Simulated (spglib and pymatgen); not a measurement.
## ZnS in R3m

Space group R3m, hexagonal axes (No. 160); a = b = 3.8061 Å, c = 28.0558 Å, α = β = 90.00°, γ = 120.00°

```
atom  site  symmetry       x       y       z
----  ----  --------  ------  ------  ------
Zn      3a        3m  0.0000  0.0000  0.0000
Zn      3a        3m  0.0000  0.0000  0.2223
Zn      3a        3m  0.0000  0.0000  0.4446
S       3a        3m  0.0000  0.0000  0.0833
S       3a        3m  0.0000  0.0000  0.5278
S       3a        3m  0.0000  0.0000  0.3054
```

Question: Decompose the zone-centre vibrations into irreducible representations and say which are IR or Raman active.

Answer: Point group 3m, 6 atoms in the primitive cell, 18 modes. Γ = 6A1 + 6E. Acoustic: A1 + E. IR active: 5A1 + 5E. Raman active: 5A1 + 5E. Silent: none. (Labels as in phonopy's character tables, standard setting.)

Coordinates from mp-555763 of the Materials Project (computed, not measured). (spglib and pymatgen; tolerance 0.01 Å.)
